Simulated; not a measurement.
**SnSe2: ¹¹⁹Sn Mössbauer parameters**

Cell: an entry of the Crystallography Open Database (COD), its atoms then relaxed with PBE in this cell.

```xyz
3
Lattice="3.8110 0.0000 0.0000 -1.9055 3.3004 0.0000 0.0000 0.0000 6.1360" Properties=species:S:1:pos:R:3 pbc="T T T"
Sn    0.0000    0.0000    0.0000
Se    0.0000    2.2003    1.6058
Se    1.9055    1.1001    4.5302
```

Atom numbers follow the list; atoms alike are taken as one site, whose name carries the number of the first.

All values are calculated (DFT, r2SCAN, plane waves and PAW, scalar-relativistic, 500 eV cutoff, Γ-centred 13×13×7 k-points, Fermi–Dirac smearing 0.02 eV), not measured.

Isomer shifts (against SnO₂) follow from the electron density at the nucleus, δ = α(ρ − ρ₀), with α = 0.093 mm s⁻¹ a₀³ and ρ₀ = 183072.84 a₀⁻³ from a line fitted to 8 measured compounds at this level of theory (rms miss 0.14 mm/s). ΔE_Q = ½eQV_zz(1 + η²/3)^½ with Q = -0.132 b for the 23.9 keV state.

**Question.** Where do the absorption lines lie?

**Answer.** Sn (1 atom a cell): δ = 1.37, |ΔE_Q| = 0.01 mm/s, a single line at 1.37 mm/s.

The largest force is 0.3 eV/Å, so the atoms aren't at the calculated equilibrium and relaxing them would move these values. Without spin–orbit coupling (the program notes it for Sn) the gradients can shift by some per cent, and by up to a factor of two, as the program warns. With these PAW files V_zz is typically within 2 to 3 % of all-electron values, but misses above 10 % occur on Sn.

Timing: the run behind this (3 atoms in its input) needed 44 s on one thread of Arm Neoverse V2, with a peak memory of 0.69 GiB. Command: `dft run input.yaml --threads 1 --pin off --max-ram 3072MiB --backend cpu --events-out ev --progress --plain --runs-dir out`. The host was shared, and the program was a development build.
